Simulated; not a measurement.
Relaxed structure of CHCl3 on the (100) surface of TiC, one molecule per 36.8 Å² (the molecule's atoms stand last):

```yaml
crystal:
  lattice:
    - [6.06863, 0.00000, 0.00000]
    - [0.00000, 6.06863, 0.00000]
    - [0.00000, 0.00000, 26.86195]
  atoms:
    - { symbol: Ti, position: [0.25000, 0.25000, 0.29782] }
    - { symbol: Ti, position: [0.25000, 0.75000, 0.29782] }
    - { symbol: Ti, position: [0.75000, 0.25000, 0.29782] }
    - { symbol: Ti, position: [0.75000, 0.75000, 0.29782] }
    - { symbol: C, position: [0.50000, 0.50000, 0.29782] }
    - { symbol: C, position: [0.50000, 0.00000, 0.29782] }
    - { symbol: C, position: [0.00000, 0.50000, 0.29782] }
    - { symbol: C, position: [0.00000, 0.00000, 0.29782] }
    - { symbol: Ti, position: [0.50000, 0.50000, 0.37769] }
    - { symbol: Ti, position: [0.50000, 0.00000, 0.37769] }
    - { symbol: Ti, position: [0.00000, 0.50000, 0.37769] }
    - { symbol: Ti, position: [0.00000, 0.00000, 0.37769] }
    - { symbol: C, position: [0.75000, 0.75000, 0.37769] }
    - { symbol: C, position: [0.75000, 0.25000, 0.37769] }
    - { symbol: C, position: [0.25000, 0.75000, 0.37769] }
    - { symbol: C, position: [0.25000, 0.25000, 0.37769] }
    - { symbol: Ti, position: [0.74949, 0.75052, 0.45688] }
    - { symbol: Ti, position: [0.74972, 0.24967, 0.45692] }
    - { symbol: Ti, position: [0.25011, 0.75027, 0.45692] }
    - { symbol: Ti, position: [0.25034, 0.24944, 0.45686] }
    - { symbol: C, position: [0.99979, 0.99984, 0.45747] }
    - { symbol: C, position: [0.99968, 0.50017, 0.45732] }
    - { symbol: C, position: [0.50009, 0.99979, 0.45734] }
    - { symbol: C, position: [0.50008, 0.50004, 0.45744] }
    - { symbol: Ti, position: [0.00055, 0.00038, 0.53497] }
    - { symbol: Ti, position: [0.99985, 0.50002, 0.53442] }
    - { symbol: Ti, position: [0.49974, 0.99997, 0.53550] }
    - { symbol: Ti, position: [0.49945, 0.49918, 0.53477] }
    - { symbol: C, position: [0.24960, 0.25032, 0.53876] }
    - { symbol: C, position: [0.24897, 0.74889, 0.53890] }
    - { symbol: C, position: [0.75048, 0.25074, 0.53902] }
    - { symbol: C, position: [0.75027, 0.74942, 0.54012] }
    - { symbol: Cl, position: [0.39105, 0.42742, 0.65829] }
    - { symbol: C, position: [0.32968, 0.14594, 0.66947] }
    - { symbol: Cl, position: [0.05231, 0.08069, 0.65450] }
    - { symbol: Cl, position: [0.51926, 0.96733, 0.63760] }
    - { symbol: H, position: [0.35178, 0.11528, 0.70917] }
```

These are results of an electronic-structure code, DFT PBE+D3(BJ), scalar-relativistic, plane waves, PAW, not measurements. Cutoff 420 eV; k points 3×3×1 on the computed 37-atom cell (Γ-centred); Gaussian smearing, width 0.10 eV; no spin polarisation. A dipole correction removes the field between periodic images along c.

The slab and the molecular layer are also computed alone at these places.

(1) How does the adsorption energy per molecule split into interaction and deformation?

(2) How much charge moves across the plane at z = 15.82 Å, midway between slab and molecule?

Answers

(1) E_ads = -0.770 eV: interaction of the rigid parts -0.696 eV, deformation of the slab +0.020 eV, deformation of the molecule with its lateral interactions -0.095 eV.

(2) About 0.02 electrons a cell move down to the slab; half the integral of |Δρ| is 0.18 e.

Wall-clock times, where recorded: PBE+D3(BJ) cell relaxation (2 atoms), 3.3 s; PBE+D3(BJ) single point (3 runs, 5 to 37 atoms), 4.3 to 61 s each; PBE+D3(BJ) relaxation (4 runs, 5 to 37 atoms), 18 s to 31 min each. They ran on 4 threads of various Arm Neoverse and Intel Xeon processors. Launch command of the longest: `dft run input.yaml --threads 4 --pin off --max-ram 10240MiB --backend cpu --events-out ev --progress --plain --runs-dir out`. This isn't a like-for-like benchmark. The hosts were shared, and the program was a development build.
